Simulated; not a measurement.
Here is the system:

CdTe:
```yaml
crystal:
  lattice:
    - [0.00000, 3.06157, 3.06157]
    - [3.06157, 0.00000, 3.06157]
    - [3.06157, 3.06157, 0.00000]
  atoms:
    - { symbol: Cd, position: [0.00000, 0.00000, 0.00000] }
    - { symbol: Te, position: [0.50000, 0.50000, 0.50000] }
```

This is the PBE-relaxed structure.

Q: All from the unnamed program at the PBE level (PAW), unless another level is named. Estimate the electronic character.

A: metallic (no gap).

Q: What about the density of states at the Fermi level?

A: 0.58 states/eV per atom (mean over ±0.08 eV).

Q: Give the formation energy from the elements (no fitted shifts).

A: -0.28 eV/atom.

Space group Fm-3m (rock salt). This is a known high-pressure phase of the composition, computed here at zero pressure and temperature. The cell was relaxed with PBE under the symmetry of its start; whether a distortion lowers the energy is not shown. The references are the lowest solids computed at this level, not always the standard phases. Spin–orbit coupling is left out wherever it is not named.

Potentials: the later of the program's two PAW sets.
